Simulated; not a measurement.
Starting cell, PbI₂ (CdI2 type):

```
PbI2
1.0
    4.55901     0.00000     0.00000
   -2.27951     3.94822     0.00000
    0.00000     0.00000     6.97266
Pb I
1 2
Direct
  0.00000   0.00000   0.00000
  0.33333   0.66667   0.27094
  0.66667   0.33333   0.72906
```

Scan: atom 1 (Pb, nearest neighbour I at 3.240 Å; its periodic images, 4.6 Å or more away, move with it) is displaced along Cartesian [111], direction (0.577, 0.577, 0.577) in Cartesian axes, by s. The other atoms stay.

These are PBE-D3(BJ) (plane waves to 420 eV, PAW, scalar-relativistic) values and carry that method's errors. k mesh 7×7×4 (Γ-centred), Fermi-Dirac smearing 0.05 eV. The energy includes the smearing's −TS. PbI2 was relaxed with its symmetry unable to fall. Spin-orbit coupling is left out, though I and Pb are heavy. The zero of ΔE is the undisplaced structure.

```json
[
 {"s (Å)": "-0.320", "ΔE (meV/cell)": "withheld"},
 {"s (Å)": "-0.256", "ΔE (meV/cell)": "94.3"},
 {"s (Å)": "-0.192", "ΔE (meV/cell)": "52.2"},
 {"s (Å)": "-0.128", "ΔE (meV/cell)": "23.0"},
 {"s (Å)": "-0.064", "ΔE (meV/cell)": "5.7"},
 {"s (Å)": "0.000", "ΔE (meV/cell)": "0.0"},
 {"s (Å)": "0.064", "ΔE (meV/cell)": "5.7"},
 {"s (Å)": "0.128", "ΔE (meV/cell)": "23.0"},
 {"s (Å)": "0.192", "ΔE (meV/cell)": "52.2"},
 {"s (Å)": "0.256", "ΔE (meV/cell)": "94.3"},
 {"s (Å)": "0.320", "ΔE (meV/cell)": "withheld"}
]
```

Q: Fit an even polynomial form (powers 2, 4) to the given rows and predict ΔE at s = -0.320.

A: Least squares on the 9 given rows: ΔE = (1389)·s² + (764.1)·s⁴, in meV/cell with s in Å; root-mean-square residual 0.03 meV/cell. At -0.320 the fit gives 150.2 meV/cell; the calculation gives 150.1 meV/cell, so the extrapolation is off by 0.1 (+0.1 %). The quadratic term alone would give 142.2 meV/cell.

(For displaced atoms, the force is minus the slope of the energy, and its curvature is a force constant, which sets phonon frequencies.)
